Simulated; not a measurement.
HfO2:
```cif
data_Hf4O8
_chemical_formula_sum 'Hf4 O8'
_space_group_name_H-M_alt 'P21/c'
_space_group_IT_number 14
_space_group_name_Hall '-P 2ybc'
_cell_length_a 5.09648
_cell_length_b 5.17804
_cell_length_c 5.27091
_cell_angle_alpha 90.000
_cell_angle_beta 99.618
_cell_angle_gamma 90.000
loop_
_space_group_symop_operation_xyz
  'x, y, z'
  '-x, -y, -z'
  '-x, y+1/2, -z+1/2'
  'x, -y+1/2, z+1/2'
loop_
_atom_site_label
_atom_site_type_symbol
_atom_site_symmetry_multiplicity
_atom_site_Wyckoff_symbol
_atom_site_fract_x
_atom_site_fract_y
_atom_site_fract_z
_atom_site_occupancy
Hf1 Hf 4 e 0.27715 0.04296 0.20818 1
O1 O 4 e 0.55286 0.25819 0.01998 1
O2 O 4 e 0.07128 0.33744 0.34077 1
```

Relaxed at zero pressure with PBEsol (plane waves, PAW).

The volume is lowered by 3 % and shape and atoms relax at that volume. What pressure results, and how do the axes share the change?

5.2 GPa; a -1.3 %, b -0.1 %, c -1.8 %; the energy rises by 6 meV/atom.

The gap sampled on the k-mesh is 3.97 eV before. And after?

4.14 eV.

Give the new structure.


Space group P2₁/c (No. 14); a = 5.0297 Å, b = 5.1745 Å, c = 5.1749 Å, α = γ = 90.00°, β = 98.99°

| atom | site | symmetry | x | y | z |
|---|---|---|---|---|---|
| Hf | 4e | 1 | 0.2778 | 0.0417 | 0.2088 |
| O | 4e | 1 | 0.5558 | 0.2602 | 0.0159 |
| O | 4e | 1 | 0.0805 | 0.3547 | 0.3258 |

The phase is kept; no other phase was compared at this pressure.

Space group P2_1/c. Symmetry was held in the PBEsol relaxation. No spin polarisation was allowed. Scalar-relativistic: spin–orbit coupling is off unless named, which matters more the heavier the elements.

Potentials: the earlier of the program's two PAW sets. The files were generated under PBE; for other functionals the program regenerates the frozen cores, and for LDA and PBEsol the local potential too.
